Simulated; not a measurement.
**Calculated with an electronic-structure code: Rb$_{2}$P$_{6}$Pd, settings compared**

Input:

```yaml
crystal:
  lattice:
    - [0.0, 4.795334, 4.795334]
    - [4.795334, 0.0, 4.795334]
    - [4.795334, 4.795334, 0.0]
  atoms:
    - { symbol: P, position: [0.79, 0.21, 0.21] }
    - { symbol: P, position: [0.21, 0.79, 0.21] }
    - { symbol: P, position: [0.21, 0.79, 0.79] }
    - { symbol: P, position: [0.79, 0.21, 0.79] }
    - { symbol: P, position: [0.21, 0.21, 0.79] }
    - { symbol: P, position: [0.79, 0.79, 0.21] }
    - { symbol: Pd, position: [0.0, 0.0, 0.0] }
    - { symbol: Rb, position: [0.25, 0.25, 0.25] }
    - { symbol: Rb, position: [0.75, 0.75, 0.75] }
  symmetry: { tolerance: 0.0003 }
kpoints:
  mp_grid: { grid: [3, 3, 3], shift: [0, 0, 0] }
magnetization:
  spin_polarized: false
scf:
  occupations: { method: fermi_dirac }
hamiltonian:
  pseudopotentials: { kind: paw }
  xc: pbe
basis:
  ecutwfc: 420
output:
  forces: true
  stress: true
  eigenvalues: true
  write_density: true
  write_potential: true
  elf: true
  volumetric_format: npy
```

The command:

```bash
dft run input.yaml --threads 1 --pin off --max-ram 2560MiB --backend cpu --events-out ev --progress --plain --runs-dir out
```

Origin of the cell: a known structure type with other elements, at an estimated volume, so it need not be a known compound.

The smearing width isn't typed, so it takes its default of 0.1 eV.

Output of this run (shortened):

```
SCF iter   1: F=—  HF=-18029.445105 eV  Δρ=8.87e-3  dr2=1.48e-1
SCF iter   2: F=—  HF=-18029.406695 eV  Δρ=3.31e-3  dr2=1.82e-2
SCF iter   3: F=—  HF=-18029.405562 eV  Δρ=1.79e-3  dr2=6.38e-3
SCF iter   4: F=—  HF=-18029.404313 eV  Δρ=2.21e-4  dr2=9.79e-5
SCF iter   5: F=—  HF=-18029.404263 eV  Δρ=8.89e-5  dr2=1.54e-5
SCF iter   6: F=—  HF=-18029.404263 eV  Δρ=1.48e-5  dr2=4.05e-7
SCF iter   7: F=-18029.404263 eV  HF=-18029.404263 eV  Δρ=2.99e-6  dr2=1.56e-8
SCF 1 converged in 7 iterations: F = -18029.404263 eV  dr2 = 1.56e-8
SCF converged after 7 iterations
Free energy (F): -18029.404263 eV
Harris-Foulkes:  -18029.404263 eV  (|F-HF|=1.14e-9)
Internal energy: -18029.239415 eV  (E = F + TS)
E sigma→0 (E₀):  -18029.321839 eV
Entropy (-TS):   -0.164848 eV (-18.316 meV/atom)
Fermi energy:    6.236843 eV
--- Per-component energies (eV) ---
  E_band       = -546.480706
  E_kinetic    = 1344.595384
  E_local      = -6367.861278  (includes V_loc(G=0)·N_el)
  E_nonlocal   = 771.428645
  E_hartree    = 2506.875514
  E_xc         = -802.261459
  E_vxc        = -854.816098  (∫ρ·V_xc dr)
  E_paw        = -12405.757583  (= ΣΔE_a)
  E_vpaw       = -453.586848  (= ΣTr[D̂ρ^β])
  E_aug_tail   = 0.000216  (compensation charges beyond the density's cutoff)
  E_ewald      = -3076.258854
  E_smearing   = -0.164848  (= −TS)
  Σ components = -18029.404263   (vs F -18029.404263, Δ=0.00e0)
--- Forces (eV/Å), atoms counted from 1 ---
  atom   1  P      7.371438     0.000000     0.000000
  atom   2  P     -0.000000     7.371438     0.000000
  atom   3  P     -7.371438    -0.000000     0.000000
  atom   4  P      0.000000    -7.371438    -0.000000
  atom   5  P      0.000000     0.000000     7.371438
  atom   6  P      0.000000    -0.000000    -7.371438
  atom   7  Pd     0.000000    -0.000000    -0.000000
  atom   8  Rb     0.000000     0.000000    -0.000000
  atom   9  Rb    -0.000000     0.000000     0.000000
  max |Σ_I F_I| component: 4.46e-15 eV/Å
--- Stress (GPa, compression-positive) ---
       23.433594       0.000000       0.000000
        0.000000      23.433594       0.000000
       -0.000000       0.000000      23.433594
  P = ⅓ Tr σ = 23.4336 GPa (234.336 kbar)
```

The same input was run again with these changes:

1. `crystal.symmetry` { tolerance: 0.0003 } → { detect: false }; `basis.ecutwfc` 420 → "550 eV"; typed moments: none
2. `scf.mixing.preconditioner` default → kerker_dos; `basis.xc_grid` default → 4; `crystal.symmetry` { tolerance: 0.0003 } → { detect: false }
3. `hamiltonian.hubbard` default → { sites: [{ species: Pd, l: d, u_eff: 3.0 }], double_counting: fll }; `scf.mixing.preconditioner` default → resta; `magnetization` { spin_polarized: false } → { spin_polarized: true } (starts: random); typed moments: P1 -2, P2 4, P3 -4, P4 0.5, P5 -1, P6 2, Pd7 2, Rb8 -1, Rb9 -1
4. `basis.ecutwfc` 420 → 30; `scf.max_iter` default → 100

```
 run        end  SCF iterations  P (GPa)  max force component (eV/Å)  moment (μB)  ΔE(σ→0) (meV/atom)
base  converged               7    23.43                       7.371            –                   0
   1  converged               7    23.43                       7.369            –               -0.89
   2  converged               9    23.43                       7.371            –                0.00
   3  converged              28    23.26                       7.296         0.00                   –
   4  converged               9  -487.43                     145.280            –           204455.03
```

Energies are compared only where functional, datasets, charge and starting cell are the same.

Not properties of the system: run 4 (a cutoff far too low).

Caveats of the base run: the given cell is far from equilibrium, with atoms too close or a volume far off; the k mesh is coarse if the cell is a metal.

Run 3: a starting moment was lost.
Run 4: the cutoff lies below the datasets' advice.

The base run took 3.9 s on 1 thread of Arm Neoverse V1, with other jobs on the host, peak memory 0.43 GiB, from the program's own first density.
